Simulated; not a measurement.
Yb:
```cif
data_Yb
_chemical_formula_sum 'Yb1'
_space_group_name_H-M_alt 'P 1'
_space_group_IT_number 1
_cell_length_a 3.59820
_cell_length_b 3.59820
_cell_length_c 3.59820
_cell_angle_alpha 60.000
_cell_angle_beta 60.000
_cell_angle_gamma 60.000
loop_
_space_group_symop_operation_xyz
  'x, y, z'
loop_
_atom_site_label
_atom_site_type_symbol
_atom_site_fract_x
_atom_site_fract_y
_atom_site_fract_z
_atom_site_occupancy
Yb1 Yb 0.00000 0.00000 0.00000 1
```

Relaxed with PBE+D3(BJ) (plane waves, PAW). Indices refer to the conventional cell of Fm-3m, a = 5.089 Å, b = 5.089 Å, c = 5.089 Å, α = 90.00°, β = 90.00°, γ = 90.00°.

Question: Simulate the powder diffraction pattern (Cu Kα, λ = 1.54184 Å; lines above 1 %) up to 2θ = 90°.

Answer: Simulated powder pattern, Cu Kα, λ = 1.54184 Å (kinematic, ideal powder, no thermal factors, no anomalous dispersion; the 30 strongest lines at most, above 1 %, up to 2θ = 90°):

| 2θ (°) | d (Å) | I/Imax (%) | hkl |
|---|---|---|---|
| 30.43 | 2.938 | 100 | (111) |
| 35.28 | 2.544 | 51 | (200) |
| 50.75 | 1.799 | 37 | (220) |
| 60.33 | 1.534 | 45 | (311) |
| 63.31 | 1.469 | 13 | (222) |
| 74.60 | 1.272 | 6.0 | (400) |
| 82.66 | 1.167 | 19 | (331) |
| 85.30 | 1.138 | 17 | (420) |

The PBE+D3(BJ) relaxation kept the symmetry of its start. The workflow began spin-polarised and lost its moments. The volume lies over 15 % below that of the usual cell of this phase: another minimum, or an error of the functional. The 4f shell is in the valence. No Hubbard U is applied. The pairwise dispersion correction was not fitted to metals. Spin–orbit coupling is left out wherever it is not named.

Potentials: the earlier of the program's two PAW sets.
